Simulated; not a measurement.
HgTe:
```xyz
6
Lattice="4.6751 0.0000 0.0000 -2.3375 4.0487 0.0000 0.0000 0.0000 10.3858" Properties=species:S:1:pos:R:3 pbc="T T T"
Hg     1.6155     2.7982     0.0000
Hg     1.4440     0.0000     6.9239
Hg    -0.7220     1.2505     3.4619
Te     1.1947     2.0694     5.1929
Te     2.2856     0.0000     1.7310
Te    -1.1428     1.9794     8.6548
```

Relaxed with r²SCAN.

Task: Give charges and volumes of the independent atoms from Bader basins, r²SCAN in a plane-wave PAW code.

Result: 

```json
[
 {"atom": "Hg1", "Bader charge (e)": "+0.17", "Bader volume (Å³)": "28.6"},
 {"atom": "Te4", "Bader charge (e)": "-0.17", "Bader volume (Å³)": "36.9"}
]
```

Space group P3_221. The workflow started from a Materials Project entry (that database holds measured and hypothetical structures alike); the Crystallography Open Database copy checked does not list it. It is not the phase usual at ambient conditions (space group No. 216). The cell was relaxed with r²SCAN under the symmetry of its start; its stability against distortions is not shown here. Scalar-relativistic: spin–orbit coupling is off unless named, which matters more the heavier the elements.

Potentials: the later of the program's two PAW sets.
